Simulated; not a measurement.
Input for the program (plane-wave DFT, PAW):

```yaml
crystal:
  lattice:
    - [3.084554, 0.0, 0.0]
    - [0.0, 3.084554, 0.0]
    - [0.0, 0.0, 3.084554]
  atoms:
    - { symbol: Hf, position: [0.0, 0.0, 0.0] }
    - { symbol: H, position: [0.0, 0.6215734917, 0.5] }
    - { symbol: H, position: [0.5, 0.0, 0.5] }
    - { symbol: H, position: [0.5, 0.5, 0.0] }
basis:
  ecutwfc: 420
kpoints:
  mp_grid: { grid: [12, 12, 12] }
hamiltonian:
  xc: pbe
scf:
  occupations: { method: gaussian, width: 0.1 }
output:
  forces: true
  stress: true
  eigenvalues: true
  populations: true
```

It can be run as
```bash
dft run input.yaml --threads 1 --pin off --backend cpu --events-out ev --progress --plain --runs-dir out  # memory cap (--max-ram) not shown
```

Computed with DFT PBE, scalar-relativistic, plane waves, PAW.

Abridged output:

```
Pseudopotentials: kind: paw
Pseudopotential: Hf, paw, valence charge 26, recommended cutoff 420 eV (normal)
Pseudopotential: H, paw, valence charge 1, recommended cutoff 420 eV (normal)
Functional definition: PBE
Crystal: 4 atoms, lattice volume = 29.348 Å³
Basis set: ecut = 420 eV, 587 PW (Γ), exchange–correlation on 48×48×48 points (8 copies of the dense FFT grid, shifted against one another)
Bands: 19, of which v1, the nominal top of the filled ones, is band 15 counted from 1 (14 counted from 0)
Symmetry: 4 space group operations
Space group: Pmm2 (ITA 25), of the structure as read, at distance tolerance 3.1e-5 Å
k-points: 343 of 1728 (time reversal used)
Initial density: superposition of atomic densities (neutral atoms: chi_scale 0, normalization atom), corrected by the library's trained network
Initial wavefunctions: pseudopotential atomic-orbital guess
Functional: x = pbe(κ = 0.804, μ = 0.21951497), c = pbe(β = 0.06672455)
SCF iter   1: F=—  HF=-15769.624432 eV  |F-HF|=—  |Δ(HF+E_count)|=         —  Δρ=3.62e-3  dr2=4.43e-3  ethr=1.77e-3  ⟨swp⟩=4.3  Hψ=25388  notcnv=0
SCF iter   2: F=—  HF=-15769.624072 eV  |F-HF|=—  |Δ(HF+E_count)|=   3.60e-4  Δρ=2.31e-3  dr2=1.98e-3  ethr=1.53e-5  ⟨swp⟩=1.8  Hψ=9879  notcnv=0
SCF iter   3: F=—  HF=-15769.623975 eV  |F-HF|=—  |Δ(HF+E_count)|=   9.67e-5  Δρ=9.22e-4  dr2=2.53e-4  ethr=6.84e-6  ⟨swp⟩=2.0  Hψ=10783  notcnv=0
SCF iter   4: F=—  HF=-15769.623746 eV  |F-HF|=—  |Δ(HF+E_count)|=   2.29e-4  Δρ=2.19e-4  dr2=5.43e-6  ethr=8.73e-7  ⟨swp⟩=2.0  Hψ=11406  notcnv=0
SCF iter   5: F=—  HF=-15769.623734 eV  |F-HF|=—  |Δ(HF+E_count)|=   1.23e-5  Δρ=4.68e-5  dr2=7.04e-7  ethr=1.87e-8  ⟨swp⟩=2.0  Hψ=10020  notcnv=0
SCF iter   6: F=-15769.623734 eV  HF=-15769.623734 eV  |F-HF|=4.38e-9  |Δ(HF+E_count)|=   1.25e-7  Δρ=1.33e-5  dr2=3.77e-8  ethr=3.45e-10  ⟨swp⟩=5.9  Hψ=29392  notcnv=0
SCF 1 converged in 6 iterations: F = -15769.623734 eV  dr2 = 3.77e-8
SCF converged after 6 iterations
Free energy (F): -15769.623734 eV
Harris-Foulkes:  -15769.623734 eV  (|F-HF|=4.38e-9)
Internal energy: -15769.619378 eV  (E = F + TS)
E sigma→0 (E₀):  -15769.621556 eV
Entropy (-TS):   -0.004356 eV (-1.089 meV/atom)
Fermi energy:    16.600664 eV
--- Per-component energies (eV) ---
  E_band       = -37.444279
  E_kinetic    = 467.336548
  E_local      = -5676.895938  (includes V_loc(G=0)·N_el)
  E_nonlocal   = -1239.994390
  E_hartree    = 2646.733263
  E_xc         = -328.450138
  E_vxc        = -303.221984  (∫ρ·V_xc dr)
  E_paw        = -6928.801110  (= ΣΔE_a)
  E_vpaw       = 1421.882835  (= ΣTr[D̂ρ^β])
  E_aug_tail   = -0.003469  (compensation charges beyond the density's cutoff)
  E_ewald      = -4709.544145
  E_smearing   = -0.004356  (= −TS)
--- Forces (eV/Å), atoms counted from 1 ---
  atom   1  Hf     0.00000000     0.85928426     0.00000000
  atom   2  H      0.00000000    -1.22752967     0.00000000
  atom   3  H      0.00000000     0.28931584     0.00000000
  atom   4  H      0.00000000     0.07891041     0.00000000
--- Stress (GPa, compression-positive) ---
        0.280734       0.000000       0.000000
        0.000000       6.542392       0.000000
        0.000000       0.000000       7.459893
  P = ⅓ Tr σ = 4.7610 GPa (47.610 kbar)
--- Band table (eV; the first three rows and the last of 343) ---
  k-point 0: bands = ["-45.7904", "-14.2744", "-14.2495", "-14.2349", "4.2430", "4.2589", "4.2638", "4.2802", "4.3059", "4.3090", "4.3116", "5.1302", "11.8001", "12.3886", "21.0225", "21.1248", "21.1483", "22.1714", "22.8706"]
  k-point 1: bands = ["-45.7883", "-14.3212", "-14.2458", "-14.2302", "4.2469", "4.2607", "4.2613", "4.2796", "4.3015", "4.3098", "4.3129", "5.2767", "11.8205", "12.4786", "20.2883", "20.6904", "21.1749", "22.1705", "22.8287"]
  k-point 2: bands = ["-45.7825", "-14.4456", "-14.2358", "-14.2187", "4.2496", "4.2597", "4.2654", "4.2780", "4.2901", "4.3124", "4.3167", "5.7017", "11.8075", "12.7515", "19.1902", "19.8312", "21.2360", "21.4176", "22.5258"]
  k-point 342: bands = ["-45.6998", "-14.7391", "-14.6848", "-14.6580", "4.2408", "4.2749", "4.2810", "4.2911", "4.2997", "4.3015", "4.3033", "10.2595", "10.3552", "10.3835", "20.2627", "21.2355", "22.1704", "22.3633", "23.2685"]
--- Löwdin populations: 4 sites ---
  site symbol q [e]
     0     Hf     25.6017
     1      H      1.1117
     2      H      1.1197
     3      H      1.1295
  spilling = 0.001288 (of n_electrons = 29.000000)
```

The run converged.

Spin–orbit coupling is left out, which can shift energies with elements as heavy as these.

The PBE single point behind this (4 atoms in its input) needed 18 s (wall time) on one thread (processor not recorded). The program was a development build.
